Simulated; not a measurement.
## What settings do to one calculation: Zn started at a second open point in rutile ZnF2, 13 atoms, charge 0

unnamed code (PAW, plane waves), atoms fixed. The base input:

```yaml
crystal:
  lattice:
    - [4.717118, 0.000000, 0.000000]
    - [0.000000, 4.717118, 0.000000]
    - [0.000000, 0.000000, 6.257242]
  atoms:
    - { symbol: Zn, position: [0.023140, 0.992717, 0.006935] }
    - { symbol: Zn, position: [0.983755, 0.013835, 0.499249] }
    - { symbol: Zn, position: [0.508910, 0.504345, 0.250526] }
    - { symbol: Zn, position: [0.480506, 0.506170, 0.744135] }
    - { symbol: Zn, position: [0.987428, 0.304693, 0.856691] }
    - { symbol: F, position: [0.306638, 0.318187, 0.022257] }
    - { symbol: F, position: [0.301331, 0.317452, 0.482724] }
    - { symbol: F, position: [0.701578, 0.690437, 0.000351] }
    - { symbol: F, position: [0.680781, 0.686057, 0.479689] }
    - { symbol: F, position: [0.202927, 0.825663, 0.242631] }
    - { symbol: F, position: [0.174254, 0.827587, 0.732236] }
    - { symbol: F, position: [0.804022, 0.204293, 0.242579] }
    - { symbol: F, position: [0.803459, 0.222396, 0.740409] }
kpoints:
  mp_grid: { grid: [2, 2, 2], shift: [0.5, 0.5, 0.5] }
hamiltonian:
  xc: pbesol
scf:
  occupations: { method: fermi_dirac, width: 0.01 }
output:
  forces: true
  eigenvalues: true
  stress: true
  populations: true
```

Command:

```sh
dft run in.yaml --threads 8 --pin off --max-ram 13300MiB --runs-dir r --events-out ev --progress --plain
```

It converged in 11 iterations and 1 s of wall time on 8 threads of a Platinum 8488C processor, on a host shared with other runs; peak host memory 0.54 GiB; largest force component 53.88 eV/Å, pressure 66.29 GPa. The cutoff was the default, 420 eV. The base isn't a converged reference: it has few k points, and its atoms are unrelaxed, some of them close together, so close that their PAW spheres overlap, which can drive the changes below. Each run below changes the keys shown and caps the iterations.

| run | changed | ending | iterations | free energy less the base (meV per atom) | rms change of forces (eV/Å) | change of pressure (GPa) | wall time (s, shared host) |
| --- | --- | --- | --- | --- | --- | --- | --- |
| 1 | accuracy low (cutoff and grids as in the base), max_iter 50 | converged | 11 | 0.0 | 0.000 | 0.00 | 0.8 CPU |
| 2 | max_iter 6, mixing algorithm broyden, total_charge 1 | not converged | – | – | – | – | – |
| 3 | initial_magnetization 8, max_iter 80 | converged | 17 | 0.0 | 0.000 | 0.00 | 2.1 CPU |
| 4 | accuracy low (cutoff and grids as in the base), max_iter 50 | converged | 11 | 0.0 | 0.000 | 0.00 | 1 CPU |
| 5 | mixing algorithm anderson, max_iter 50 | converged | 12 | 0.0 | 0.000 | 0.00 | 0.9 CPU |
| 6 | dispersion d3bj, max_iter 100 | converged | 11 | other zero | 0.003 | -2.06 | 1 CPU |
| 7 | xc_grid 1 (2 is the default), max_iter 90 | converged | 11 | 0.0 | 0.000 | 0.00 | 0.8 CPU |
| 8 | n_extra_bands 1, max_iter 60 | converged | 12 | 0.0 | 0.000 | 0.00 | 0.8 CPU |
| 9 | ecutwfc 800 eV, max_iter 80 | converged | 11 | -14.5 | 0.412 | -0.50 | 1.5 CPU |
| 10 | mixing algorithm linear, max_iter 80 | refused | – | – | – | – | – |

«Other zero»: another functional, charge or dispersion term moves the zero of energy, so the difference says nothing of accuracy.

Question: Which changes leave the result alone, and which of the same physical model moves the forces most?

Answer: The forces move by under 0.002 eV/Å in runs 1, 3, 4, 5, 7, 8. Run 9 (ecutwfc 800 eV, max_iter 80) moves them most among the runs with the same functional, charge and dispersion term, by 0.412 eV/Å.

Question: Why did some runs give no result?

Answer: - run 2: did not converge after 6 iterations: dr2 = 3.00e-2 (threshold 1.00e-7), under the density mixer `broyden`;
- run 10: YAML parse error: error: line 27 column 24: unknown variant `linear`, expected one of auto, anderson, broyden, msr1

Hardware for the timed runs behind this: 8 threads of Intel Xeon Platinum 8488C. The machines were shared, and the program was a development build.
